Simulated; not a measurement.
TbN (rock salt), relaxed with PBE (plane waves, PAW): a = 4.900 Å, b = 4.900 Å, c = 4.900 Å, α = 90.00°, β = 90.00°, γ = 90.00°.

* **spin order and moments (μB)**: ferromagnetic; net 3.03 per atom; largest site about 5.9

### Question
The same phase is relaxed and computed with r²SCAN in the same code. What are the cell and these values now?

### Answer
a = b = c = 4.8960 Å, α = β = γ = 90.00°.

- spin order and moments (μB): ferromagnetic; net 3.03 per atom; largest site about 6.0

Caveat: open 4f shells can settle in a state that is not the lowest. Spin orders computed, not proven ground states: TbN, rock salt with PBE ferromagnetic; TbN, rock salt with r²SCAN ferromagnetic. Standing as an ambient phase not checked: TbN, rock salt. All cells were relaxed under the symmetry of their starts (and spin orders); stability against distortions was not tested throughout. No Hubbard U is applied. Spin–orbit coupling is left out wherever it is not named.

Potentials: the later of the program's two PAW sets.

The program is a plane-wave DFT code.
